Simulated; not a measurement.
# GeAt2 (space group P-3m1, from a cell of GeI2)

Level of theory: DFT, PBEsol, scalar-relativistic, no spin polarisation; plane waves to 600 eV with PAW datasets, 6×6×4 k-mesh, Gaussian smearing of 0.05 eV. The datasets are the program's generated set soft_2.

```
Ge At
1.0
     4.28759    0.00000    0.00000
    -2.14379    3.71316    0.00000
     0.00000    0.00000    6.93653
Ge At
1 2
Direct
  0.00000 0.00000 0.00000
  0.33333 0.66667 0.25934
  0.66667 0.33333 0.74066
```

The start was a prototype's sites filled with these elements, not a measured cell.

Elastic constants come from the stress of slightly strained cells with relaxed atoms, in GPa, Voigt order xx, yy, zz, yz, xz, xy in the Cartesian frame of the vectors above.

Task: Give the elastic tensor.

Result: 
```
41.8 11.3  8.2 -2.9  0.0  0.0
11.3 41.8  8.2  2.9  0.0  0.0
 8.2  8.2 20.1  0.0  0.0  0.0
-2.9  2.9  0.0  6.3  0.0  0.0
 0.0  0.0  0.0  0.0  6.3 -2.9
 0.0  0.0  0.0  0.0 -2.9 15.3
```

Task: Is the crystal mechanically stable, and what are its polycrystalline moduli?

Result: Stable against homogeneous strain: the smallest eigenvalue of the tensor is 5.4 GPa. Hill averages: K = 16.5 GPa, G = 9.4 GPa, E = 24 GPa, ν = 0.26.

 Spin–orbit coupling, which matters for such heavy elements, is left out. The cutoff lies a little under the one recommended for one of the datasets.

Wall time of the runs with 3 atoms in the input: PBEsol single point, 17 s; PBEsol elastic-constant run, 1.8 min. They ran on 4 threads (processor not recorded). Each time covers all that its run computed. The program was a development build.
